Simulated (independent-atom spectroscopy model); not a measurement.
# Microprobe k-ratios of NaTiSi₂O₆

Material: NaTiSi₂O₆, density 3.309 g/cm³ (from a DFT-relaxed cell). k-ratios are calculated against notional pure-element standards by Monte Carlo with 8000 tracks; absorption is included, secondary fluorescence is not, and H to Be give no line. Absorption of lines under 1 keV comes from tables that are poor there, so their k-ratios are uncertain by tens of per cent; lines near an edge of the matrix are ill-defined too.

Beam 10 keV at normal incidence, take-off angle 52.5°.

```
 line  mass share (%)  k-ratio  k / mass fraction  escaping fraction  mean depth (nm)
Na Kα            10.3   0.0757               0.73               0.70              280
Ti Kα            21.5    0.180               0.84               0.99              190
Si Kα            25.2    0.227               0.90               0.89              260
 O Kα            43.0    0.255               0.59               0.47              300
```

Run: 0.43 s of CPU time on 1 thread of Intel(R) Xeon(R) Processor @ 2.60GHz (shared host), peak memory 0.87 GiB. The time includes the standards where they had not yet been cached.
